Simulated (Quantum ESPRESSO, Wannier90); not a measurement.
# Mo2N (anti-anatase), plane waves to Wannier functions

Materials Project entry mp-27953; symmetrised, unrelaxed at this level. COD (Crystallography Open Database) has an entry of this formula and space group (matched by these alone). Method: PBE plane waves in Quantum ESPRESSO 7.5 (PseudoDojo norm-conserving files, 68 Ry, no spin polarisation, no spin-orbit coupling), Bloch states on a 6×6×6 mesh through Γ, Wannier90 4.0.1. Density: 8×8×8 mesh, cold smearing 0.01 Ry.

```
begin unit_cell_cart
ang
    4.2555700000    0.0000000000    0.0000000000
    0.0000000000    4.2555700000    0.0000000000
   -2.1277850000   -2.1277850000    3.9750900000
end unit_cell_cart
mp_grid = 6 6 6
```

Task: Which shells of neighbouring k-points and which b-vectors and weights does Wannier90 pick for this cell and mesh?

Result: 
```
 *---------------------------------- K-MESH ----------------------------------*
 +----------------------------------------------------------------------------+
 |                    Distance to Nearest-Neighbour Shells                    |
 |                    ------------------------------------                    |
 |          Shell             Distance (Ang^-1)          Multiplicity         |
 |          -----             -----------------          ------------         |
 |             1                   0.263440                      2            |
 |             2                   0.279113                      8            |
 |             3                   0.348005                      4            |
 |             4                   0.436473                      8            |
 |             5                   0.465516                      8            |
 |             6                   0.492154                      4            |
 |             7                   0.526880                      2            |
 |             8                   0.558226                      8            |
       ... (lines left out)
 +----------------------------------------------------------------------------+
 | The b-vectors are chosen automatically                                     |
 | The following shells are used:                       1,  2                 |
 +----------------------------------------------------------------------------+
 |                        Shell   # Nearest-Neighbours                        |
 |                        -----   --------------------                        |
 |                          1               2                                 |
 |                          2               8                                 |
 +----------------------------------------------------------------------------+
 | Completeness relation is fully satisfied [Eq. (B1), PRB 56, 12847 (1997)]  |
 +----------------------------------------------------------------------------+
 |                  b_k Vectors (Ang^-1) and Weights (Ang^2)                  |
 |                  ----------------------------------------                  |
 |            No.         b_k(x)      b_k(y)      b_k(z)        w_b           |
 |            ---        --------------------------------     --------        |
 |             1         0.000000    0.000000    0.263440     3.075991        |
 |             2         0.000000    0.000000   -0.263440     3.075991        |
 |             3         0.000000    0.246077    0.131720     4.128557        |
 |             4         0.246077    0.000000    0.131720     4.128557        |
 |             5         0.000000    0.246077   -0.131720     4.128557        |
 |             6         0.246077    0.000000   -0.131720     4.128557        |
 |             7         0.000000   -0.246077   -0.131720     4.128557        |
 |             8         0.000000   -0.246077    0.131720     4.128557        |
 |             9        -0.246077    0.000000   -0.131720     4.128557        |
 |            10        -0.246077    0.000000    0.131720     4.128557        |
```
